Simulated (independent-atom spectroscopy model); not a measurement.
Calculated thin-foil intensities (RBEB ionisation, xraylib yields and rates) for an ideal detector. Only a fixed set of main lines is modelled (Kα, Kβ; from Sc Lℓ, Lη, Lα, Lβ1-4,6,15, Lγ1-3; from Gd Mα and Mβ, which are rough), and Siegbahn partners within 80 eV are merged at their weighted mean. Lines under 0.5 % are left out. Conditions: 200 keV beam, spectrum up to 40 keV.

Q: Which composition gives this spectrum?

```tsv
energy (keV)	relative intensity
0.743	4.7
0.760	1.2
0.851	63.6
0.868	17.5
0.940	3.4
1.740	100.0
1.836	2.8
4.289	1.7
4.730	0.53
4.838	43.9
5.263	19.4
5.276	3.0
5.363	4.5
5.613	7.1
6.054	3.2
6.335	1.7
7.472	68.1
8.265	9.2
34.279	2.7
34.720	5.0
39.170	0.51
39.258	0.99
```

In this model the signal per atom, relative to the largest, is 1.00 for the peak at 7.472, 0.881 for the peak at 1.740, 0.967 for the peak at 4.838.

A. Ce₂Si₉Ni₁₇
B. Ce₂Si₅Ni₁₇
C. CeSi₂Ni
D. Ce₂Si₅Ni₃

A: D. Assignments: 0.743 Ni Lℓ, 0.760 Ni Lη, 0.851 Ni Lα1,2, 0.868 Ni Lβ1, 0.940 Ni Lβ3,4, 1.740 Si Kα1,2, 1.836 Si Kβ1,3, 4.289 Ce Lℓ, 4.730 Ce Lη, 4.838 Ce Lα1,2, 5.263 Ce Lβ1, 5.276 Ce Lβ4, 5.363 Ce Lβ3, 5.613 Ce Lβ2,15, 6.054 Ce Lγ1, 6.335 Ce Lγ2,3, 7.472 Ni Kα1,2, 8.265 Ni Kβ1,3, 34.279 Ce Kα2, 34.720 Ce Kα1, 39.170 Ce Kβ3, 39.258 Ce Kβ1. Intensity over signal per atom gives Ni 68.1/1.00 ≈ 68, Si 100.0/0.881 ≈ 110, Ce 43.9/0.967 ≈ 45, in the ratio 3 : 5 : 2.
